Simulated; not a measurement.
hypothetical WGe₂ (fluorite type, space group Fm-3m)

```
CELL_PARAMETERS angstrom
      0.00000     3.02447     3.02447
      3.02447     0.00000     3.02447
      3.02447     3.02447     0.00000
ATOMIC_POSITIONS crystal
  W  0.00000 0.00000 0.00000
  Ge 0.25000 0.25000 0.25000
  Ge 0.75000 0.75000 0.75000
```

The slice is a {100} plane (indices of the conventional cell) through the point (0.000, 0.000, 0.000) (fractional), spanned by u = [100] and v = [0 1 -1] in vectors of this cell: u (4.28 Å) and v (4.28 Å, at 90° to u). It covers one period; positions are fractions (u, v).

Method: PBEsol (plane waves to 420 eV, PAW, scalar-relativistic). k mesh 13×13×13. Inside the PAW spheres the values are not all-electron values, and peaks at nuclei hang on which shells count as valence. Spin-orbit coupling is left out, though W is heavy. The PAW data are the program's earlier set. WGe2 is run without spin polarisation. WGe2 was placed on the fluorite prototype; in this space group it isn't among the measured cells at hand, so it is a hypothetical phase, unless it forms under other conditions. WGe2 was relaxed with its symmetry unable to fall.

Predict the map of the electron localisation function (ELF) on the slice.


```tsv
v \ u	0.00	0.11	0.21	0.32	0.43	0.54	0.64	0.75	0.86	0.96
0.96	x	x	0.36	0.32	0.40	0.39	0.37	0.24	0.68	x
0.86	0.69	0.56	0.19	0.28	0.30	0.30	0.31	0.19	0.42	0.68
0.75	0.25	0.20	0.20	0.20	0.15	0.14	0.18	0.20	0.19	0.24
0.64	0.38	0.34	0.23	0.11	0.04	0.04	0.08	0.18	0.31	0.37
0.54	0.40	0.34	0.19	0.06	0.01	0.01	0.04	0.14	0.30	0.39
0.43	0.41	0.35	0.20	0.07	0.02	0.01	0.04	0.15	0.30	0.40
0.32	0.32	0.30	0.23	0.13	0.07	0.06	0.11	0.20	0.28	0.32
0.21	0.38	0.24	0.18	0.23	0.20	0.19	0.23	0.20	0.19	0.36
0.11	x	0.66	0.24	0.30	0.35	0.34	0.34	0.20	0.56	x
0.00	x	x	0.38	0.32	0.41	0.40	0.38	0.25	0.69	x
```

Values: electron localisation function (ELF). Points within 0.5 Å of a nucleus are blanked (x), as the pseudised field means little there.
